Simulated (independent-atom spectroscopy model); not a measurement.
**Simulated characterisation of Cs₂InAgCl₆**

Density 4.06 g/cm³ (from a cell in the Crystallography Open Database); formula mass 701 g/mol; mass fractions Cs 37.9 %, In 16.4 %, Ag 15.4 %, Cl 30.3 %.

**Microprobe k-ratios.** Simulated microprobe data: single-scattering Monte Carlo (8000 tracks, Dirac elastic cross sections, Joy-Luo stopping), k-ratios against notional pure-element standards, absorption on the way out, no fluorescence or Coster-Kronig feeding. H to Be give no line.

Beam 15 keV at normal incidence, take-off angle 40°.

| line | mass share (%) | k-ratio | k / mass fraction | escaping fraction | mean depth (nm) |
| --- | --- | --- | --- | --- | --- |
| Cs Lα | 37.9 | 0.319 | 0.84 | 0.86 | 370 |
| In Lα | 16.4 | 0.145 | 0.89 | 0.84 | 390 |
| Ag Lα | 15.4 | 0.134 | 0.87 | 0.80 | 400 |
| Cl Kα | 30.3 | 0.307 | 1.01 | 0.83 | 410 |

**Electron backscattering and penetration.** Simulated by single-scattering Monte Carlo in a thick homogeneous target (6000 tracks per energy, so values carry statistical noise): Dirac partial-wave elastic cross sections of free atoms and continuous slowing down by the Joy-Luo formula, without straggling or secondary electrons. Tracks are followed down to 3 % of the beam energy or 100 eV, whichever is larger.

Beam tilt 60° from the normal.

| beam (keV) | backscatter coefficient | mean exit energy / beam energy | depth holding 99 % of tracks (nm) | median deposition depth (nm) | radius holding 90 % of exits (nm) |
| --- | --- | --- | --- | --- | --- |
| 3 | 0.50 | 0.75 | 110 | 25 | 66 |
| 5 | 0.52 | 0.77 | 220 | 56 | 140 |
| 15 | 0.53 | 0.79 | 1300 | 340 | 760 |

Run times: of two timed runs behind this (inputs of 10 atoms), the shorter took 0.62 s of wall time and the longer 0.69 s, on one thread of Intel Xeon at 2.6 GHz (Ice Lake). The hosts were shared with other jobs.
